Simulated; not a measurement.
Sr3ScB3O9: which input changes reach the field gradients?

Cell: a COD entry, ions relaxed with PBE at fixed cell.

```cif
data_Sr3ScB3O9
_symmetry_space_group_name_H-M 'R-3:H'
_symmetry_Int_Tables_number 148
_cell_length_a 12.1350
_cell_length_b 12.1350
_cell_length_c 9.1840
_cell_angle_alpha 90.000
_cell_angle_beta 90.000
_cell_angle_gamma 120.000
loop_
_atom_site_label
_atom_site_type_symbol
_atom_site_symmetry_multiplicity
_atom_site_Wyckoff_symbol
_atom_site_fract_x
_atom_site_fract_y
_atom_site_fract_z
Sr Sr 18 f 0.7070 0.8038 0.6419
Sc7 Sc 3 b 0.0000 0.0000 0.5000
Sc8 Sc 3 a 0.0000 0.0000 0.0000
B B 18 f 0.1936 0.1370 0.7667
O15 O 18 f 0.4889 0.7009 0.5277
O21 O 18 f 0.6718 0.5984 0.5189
O27 O 18 f 0.0528 0.1652 0.3807
```

One atom of each set is listed; the run and its k-mesh use a cell of 32 atoms with edges of 7.65, 7.65, 7.65 Å.

Reference run. The numbers come from a DFT calculation (PBE, plane waves and PAW, scalar-relativistic, 420 eV cutoff, Γ-centred 3×3×3 k-points, Fermi–Dirac smearing 0.02 eV).

It gives V_zz (10²¹ V/m²) O21 -6.20 (η 0.45), Sr -4.41 (η 0.51), B 2.56 (η 0.17), among others. Each of these runs changes the input as listed (caps on SCF iterations aside):

A. basis.ecutwfc: not typed → 250 eV; total_charge: not typed → -1
B. kpoints.mp_grid.shift: not typed → [0.5, 0.5, 0.5]; hamiltonian.hubbard: not typed → {sites: [{species: Sc, l: d, u_eff: 8.0}], double_counting: fll}
C. basis.ecutwfc: not typed → 600 eV
D. basis.xc_grid: not typed → 1; scf.lower_state_search: not typed → off
E. scf.occupations: {method: fermi_dirac, width: 0.02} → {method: gaussian, width: 2.0}
F. scf.initial_density.chi_scale: not typed → 0.1; kpoints.mp_grid.shift: not typed → [0.5, 0.5, 0.5]; kpoints.mp_grid.grid: [3, 3, 3] → [2, 2, 2]

(1) Which of these changes matter for the gradients?

## Answers

(1) 

```tsv
run	O21 V_zz (η)	Sr V_zz (η)	B V_zz (η)	largest change of a gradient tensor, all atoms	note
A	-5.39 (0.58)	-4.35 (0.49)	2.03 (0.13)	0.82	converged; cutoff below the recommended one; cell charge -1 on a uniform background; no gap left; odd number of electrons without spin polarisation
B	-6.14 (0.45)	-4.22 (0.57)	2.57 (0.16)	0.44	converged
C	-6.21 (0.45)	-4.41 (0.51)	2.57 (0.17)	0.02	converged
D	-6.20 (0.45)	-4.41 (0.51)	2.56 (0.17)	0.00	converged
E	-5.58 (0.51)	-4.39 (0.53)	2.53 (0.16)	0.63	converged
F	-6.20 (0.45)	-4.41 (0.51)	2.56 (0.17)	0.01	converged; mesh coarser than the reference's
```

Run A moves them most, on O21 (V_zz from -6.20 to -5.39); against its own size the tensor moves most on Sc7 among sites above 0.3 (by 0.48, V_zz from 1.33 to 1.81). Run E holds a smearing of electronvolts, so its numbers aren't properties of the crystal.

Run A changes basis.ecutwfc, total_charge together, so the table can't tell their shares apart.


On the reference run: Without spin–orbit coupling (the program notes it for Sr) the gradients can shift by some per cent, and by up to a factor of two, as the program warns.

Timing: 7 timed runs behind this (inputs of 32 atoms) took 5.9 to 41 s of wall time each (median 14 s), on 4 threads of Arm Neoverse V1. Launch command: `dft run input.yaml --threads 4 --pin off --max-ram 8192MiB --backend cpu --events-out ev --progress --plain --runs-dir out`. The hosts were shared, and the program was a development build.
